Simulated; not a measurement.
Mg$_{2}$Ge (anti-fluorite)

```xyz
3
Lattice="0.0000 3.1819 3.1819 3.1819 0.0000 3.1819 3.1819 3.1819 0.0000" Properties=species:S:1:pos:R:3 pbc="T T T"
Ge     0.0000     0.0000     0.0000
Mg     1.5909     1.5909     1.5909
Mg     4.7728     4.7728     4.7728
```

In this cell atom 2 (Mg, nearest neighbour Ge at 2.756 Å; its periodic images, 4.5 Å or more away, move with it) is moved by s towards the nearest neighbour, unit vector (-0.577, 0.577, 0.577); all other atoms and the cell stay fixed.

All values below come from PBEsol (plane waves to 420 eV, PAW, scalar-relativistic). k mesh 7×7×7 (Γ-centred), Fermi-Dirac smearing 0.05 eV. The energy includes the smearing's −TS. As the smearing reaches across the gap at some points, energies and forces of such displacements shift with the k mesh and the smearing. Mg2Ge was relaxed with its symmetry unable to fall. ΔE is measured from the undisplaced structure.

Task: Estimate the ΔE (eV/cell) for s (Å) = -0.550, -0.440, -0.220, -0.110, 0.110, 0.550.

Result: 
```json
[
 {"s (Å)": "-0.550", "ΔE (eV/cell)": "0.418"},
 {"s (Å)": "-0.440", "ΔE (eV/cell)": "0.290"},
 {"s (Å)": "-0.220", "ΔE (eV/cell)": "0.085"},
 {"s (Å)": "-0.110", "ΔE (eV/cell)": "0.023"},
 {"s (Å)": "0.110", "ΔE (eV/cell)": "0.027"},
 {"s (Å)": "0.550", "ΔE (eV/cell)": "0.986"}
]
```

(A displaced cell: forces are minus the slopes of the energy, force constants its curvatures, and phonons follow from these.)
